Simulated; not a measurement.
Ce₃Bi₄Pd₃ in space group I-43d (No. 220; Ce on 12a, Bi on 16c, Pd on 12b) at seven volumes, DFT-PBEsol with PAW potentials, atoms relaxed at each in a fixed cubic cell. One row is withheld.

| V (Å³/atom) | P (GPa) | gap on the k-mesh (eV) |
|---|---|---|
| 22.047 | ? | ? |
| 22.773 | 6.34 | 0.22 |
| 23.500 | 2.89 | 0.22 |
| 24.227 | 0.00 | 0.22 |
| 24.954 | -2.41 | 0.21 |
| 25.681 | -4.42 | 0.20 |
| 26.407 | -6.08 | 0.19 |

**Question.** Fit the shown pressures and predict the withheld one.

**Answer.** P = (3/2)B₀(x^(7/2) − x^(5/2))[1 + (3/4)(B′ − 4)(x − 1)] with x = (V₀/V)^(2/3). Least squares on the six rows gives V₀ = 24.227 Å³/atom, B₀ = 87.7 GPa, B′ = 5.04. At V = 22.047, x = 1.0649 and P = 10.49 GPa. The run itself gave 10.48 GPa.

**Question.** Do the same for the gap.

**Answer.** A parabola in y = ln(V/V₀) gives E_g = 0.22 + (-0.2)y + (-2)y² eV; at y = -0.0943 that is 0.22 eV. The run gave 0.22 eV.

The first step of the workflow began from a Materials Project structure, measured or hypothetical; the Crystallography Open Database copy checked does not list it. Its standing as an ambient phase is unchecked. The PBEsol relaxation kept the symmetry of its start; of distortions, only those at the zone centre were tested. The run is not spin-polarised. The 4f shell is in the valence. No Hubbard U is applied. Spin–orbit coupling is left out wherever it is not named.

Potentials: the later of the program's two PAW sets.
